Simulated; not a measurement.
input.yaml

```yaml
crystal:
  lattice:
    - [4.3192214663, 0.0, 0.0]
    - [0.0, 3.2323776719, -0.1911348888]
    - [0.0, -0.2665264914, 4.0848294283]
  atoms:
    - { symbol: Mg, position: [0.7418777412, 0.549274649, 0.7531542366] }
    - { symbol: Mg, position: [0.2418777412, 0.450725351, 0.2468457634] }
    - { symbol: Cu, position: [0.7581222588, -0.0352678679, 0.2633700664] }
    - { symbol: Cu, position: [0.2581222588, 0.0352678679, 0.7366299336] }
basis:
  ecutwfc: 420
kpoints:
  mp_grid: { grid: [8, 12, 10] }
hamiltonian:
  xc: pbe
scf:
  occupations: { method: gaussian, width: 0.1 }
output:
  forces: true
  stress: true
  eigenvalues: true
  populations: true
```

Launched with
```bash
dft run input.yaml --threads 1 --pin off --max-ram 1331MiB --backend cpu --events-out ev --progress --plain --runs-dir out
```

The calculation used an electronic-structure code, DFT PBE, scalar-relativistic, plane waves, PAW.

Part of what the program printed, abridged:

```
Pseudopotentials: kind: paw
Pseudopotential: Mg, paw, valence charge 10, recommended cutoff 420 eV (normal)
Pseudopotential: Cu, paw, valence charge 19, recommended cutoff 420 eV (normal)
Functional definition: PBE
Crystal: 4 atoms, lattice volume = 56.810 Å³
Basis set: ecut = 420 eV, 1093 PW (Γ), exchange–correlation on 60×48×60 points (8 copies of the dense FFT grid, shifted against one another)
Bands: 35, of which v1, the nominal top of the filled ones, is band 29 counted from 1 (28 counted from 0)
Symmetry: 2 space group operations
Space group: P21 (ITA 4), of the structure as read, at distance tolerance 3.8e-5 Å
k-points: 310 of 960 (time reversal used)
Initial density: superposition of atomic densities (neutral atoms: chi_scale 0, normalization atom), corrected by the library's trained network
Initial wavefunctions: pseudopotential atomic-orbital guess
Functional: x = pbe(κ = 0.804, μ = 0.21951497), c = pbe(β = 0.06672455)
SCF iter   1: F=—  HF=-17097.648084 eV  |F-HF|=—  |Δ(HF+E_count)|=         —  Δρ=1.16e-3  dr2=7.49e-4  ethr=1.77e-3  ⟨swp⟩=5.8  Hψ=39678  notcnv=0  defer=11
SCF iter   2: F=—  HF=-17097.649610 eV  |F-HF|=—  |Δ(HF+E_count)|=   1.53e-3  Δρ=6.29e-4  dr2=2.52e-4  ethr=1.29e-6  ⟨swp⟩=3.1  Hψ=24497  notcnv=0  defer=22
SCF iter   3: F=—  HF=-17097.649578 eV  |F-HF|=—  |Δ(HF+E_count)|=   3.25e-5  Δρ=3.45e-4  dr2=7.07e-5  ethr=4.34e-7  ⟨swp⟩=2.0  Hψ=14031  notcnv=0  defer=22
SCF iter   4: F=—  HF=-17097.649575 eV  |F-HF|=—  |Δ(HF+E_count)|=   2.88e-6  Δρ=1.66e-4  dr2=1.03e-5  ethr=1.22e-7  ⟨swp⟩=2.0  Hψ=14438  notcnv=0  defer=22
SCF iter   5: F=—  HF=-17097.649573 eV  |F-HF|=—  |Δ(HF+E_count)|=   2.15e-6  Δρ=4.30e-5  dr2=5.35e-7  ethr=1.77e-8  ⟨swp⟩=2.0  Hψ=13473  notcnv=0  defer=22
SCF iter   6: F=—  HF=-17097.649573 eV  |F-HF|=—  |Δ(HF+E_count)|=   1.07e-7  Δρ=2.25e-5  dr2=1.71e-7  ethr=1.72e-10  ⟨swp⟩=7.4  Hψ=49462  notcnv=0
SCF iter   7: F=-17097.649573 eV  HF=-17097.649573 eV  |F-HF|=9.14e-9  |Δ(HF+E_count)|=   2.35e-8  Δρ=5.54e-6  dr2=1.31e-8  ethr=1.72e-10  ⟨swp⟩=4.1  Hψ=36215  notcnv=0
SCF 1 converged in 7 iterations: F = -17097.649573 eV  dr2 = 1.31e-8
SCF converged after 7 iterations
Free energy (F): -17097.649573 eV
Harris-Foulkes:  -17097.649573 eV  (|F-HF|=9.14e-9)
Internal energy: -17097.643429 eV  (E = F + TS)
E sigma→0 (E₀):  -17097.646501 eV
Entropy (-TS):   -0.006144 eV (-1.536 meV/atom)
Fermi energy:    11.940374 eV
--- Per-component energies (eV) ---
  E_band       = -1499.031094
  E_kinetic    = 756.521343
  E_local      = -12236.934313  (includes V_loc(G=0)·N_el)
  E_nonlocal   = 970.376849
  E_hartree    = 5138.711093
  E_xc         = -239.092117
  E_vxc        = -308.599078  (∫ρ·V_xc dr)
  E_paw        = -3909.669806  (= ΣΔE_a)
  E_vpaw       = -957.826821  (= ΣTr[D̂ρ^β])
  E_aug_tail   = 0.000536  (compensation charges beyond the density's cutoff)
  E_ewald      = -7577.557014
  E_smearing   = -0.006144  (= −TS)
--- Forces (eV/Å), atoms counted from 1 ---
  atom   1  Mg     0.22980813    -0.77052497    -0.34685916
  atom   2  Mg     0.22980813     0.77052497     0.34685916
  atom   3  Cu    -0.22979575     0.81246134     0.48006602
  atom   4  Cu    -0.22979575    -0.81246134    -0.48006602
--- Stress (GPa, compression-positive) ---
        5.478253       0.000000       0.000000
        0.000000       8.940466      10.503769
        0.000000      10.503770      20.577429
  P = ⅓ Tr σ = 11.6654 GPa (116.654 kbar)
--- Band table (eV; the first three rows and the last of 310) ---
  k-point 0: bands = ["-101.1422", "-101.1413", "-63.2654", "-63.2603", "-58.5696", "-58.5656", "-58.4932", "-58.4915", "-58.4849", "-58.4764", "-30.0492", "-30.0309", "-30.0240", "-30.0005", "-30.0001", "-29.9954", "3.2102", "7.5684", "8.0529", "8.0744", "8.1848", "8.5724", "8.6221", "8.8250", "8.9757", "9.0557", "9.3456", "10.7159", "11.6190", "12.5088", "15.5520", "17.0140", "19.1153", "19.3428", "19.6511"]
  k-point 1: bands = ["-101.1422", "-101.1413", "-63.2653", "-63.2604", "-58.5695", "-58.5657", "-58.4932", "-58.4915", "-58.4848", "-58.4766", "-30.0487", "-30.0300", "-30.0246", "-30.0012", "-29.9998", "-29.9963", "3.3044", "7.5891", "8.0634", "8.0814", "8.1545", "8.5767", "8.6289", "8.8149", "8.9674", "9.0402", "9.2361", "10.7962", "10.9105", "13.0427", "16.0337", "17.1135", "18.4521", "18.5185", "19.7513"]
  k-point 2: bands = ["-101.1422", "-101.1414", "-63.2650", "-63.2608", "-58.5693", "-58.5658", "-58.4931", "-58.4916", "-58.4843", "-58.4770", "-30.0471", "-30.0275", "-30.0263", "-30.0022", "-29.9998", "-29.9985", "3.5852", "7.5766", "8.0386", "8.0958", "8.1332", "8.5890", "8.6470", "8.7860", "8.9295", "8.9912", "9.0289", "9.7351", "11.3783", "13.5227", "16.9622", "17.1055", "17.4923", "17.7814", "20.1122"]
  k-point 309: bands = ["-101.1417", "-101.1417", "-63.2620", "-63.2620", "-58.5684", "-58.5684", "-58.4946", "-58.4946", "-58.4798", "-58.4798", "-30.0457", "-30.0457", "-30.0201", "-30.0201", "-29.9981", "-29.9981", "7.5012", "7.5012", "7.9937", "7.9937", "8.6935", "8.6935", "8.7693", "8.7693", "9.2072", "9.2072", "10.1012", "10.1012", "11.2202", "11.2202", "11.7674", "11.7674", "14.9020", "14.9020", "25.5534"]
--- Löwdin populations: 4 sites ---
  site symbol q [e]
     0     Mg      9.1578
     1     Mg      9.1578
     2     Cu     19.2434
     3     Cu     19.2434
  spilling = 0.020650 (of n_electrons = 58.000000)
```

The run converged.

Run time: the PBE single point behind this (4 atoms in its input) took 78 s on one thread (processor not recorded). The program was a development build.
